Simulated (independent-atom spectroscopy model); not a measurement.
## Cr: electron backscattering and penetration

Material: Cr, density 7.18 g/cm³ (nominal value). Monte Carlo simulation with 6000 electron tracks, free-atom Dirac elastic cross sections and the Joy-Luo stopping power; no straggling, secondaries or channelling.

Beam tilt 0° from the normal.

| beam (keV) | backscatter coefficient | mean exit energy / beam energy | depth holding 99 % of tracks (nm) | median deposition depth (nm) | radius holding 90 % of exits (nm) |
| --- | --- | --- | --- | --- | --- |
| 2 | 0.28 | 0.68 | 32 | 10 | 16 |
| 15 | 0.26 | 0.66 | 780 | 250 | 460 |
| 25 | 0.28 | 0.67 | 1900 | 590 | 1100 |

Run: 1.3 s of CPU time on 1 thread of Intel(R) Xeon(R) Processor @ 2.60GHz (shared host), peak memory 0.87 GiB.
